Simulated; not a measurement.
LiCl (rock salt), relaxed with PBE (plane waves, PAW): a = b = c = 5.150 Å, α = β = γ = 90.00°.

| Property | Value |
|---|---|
| gap (eV) | 6.26 |
| ΔH_f (eV/atom) | -1.82 |
| B₀ by P(V) fit (GPa) | 31.8 |
| K_Hill (GPa) | 31.8 |
| G_Hill (GPa) | 20.3 |
| ε∞ | 2.94 |
| ε0 | 15.5 |
| highest Γ mode, no LO–TO term (cm⁻¹) | 167 |
| electron conductivity mass (mₑ) | 0.47 |
| Θ_D (K) | 402 |

### Question
The same phase is relaxed and computed with r²SCAN in the same code. What are the cell and these values now?

### Answer
a = b = c = 5.1124 Å, α = β = γ = 90.00°.

- gap (eV) = 7.29
- ΔH_f (eV/atom) = -2.02
- B₀ by P(V) fit (GPa) = 34.8
- K_Hill (GPa) = 34.8
- G_Hill (GPa) = 23.9
- ε∞ = 2.83
- ε0 = 12.2
- highest Γ mode, no LO–TO term (cm⁻¹) = 192
- electron conductivity mass (mₑ) = 0.47
- Θ_D (K) = 434

All cells were relaxed under the symmetry of their starts (and spin orders); stability against distortions was not tested throughout.

Potentials: the later of the program's two PAW sets.

The program is a plane-wave DFT code.

Formation energies count from the lowest solids of the elements computed at the same level, not from gases.
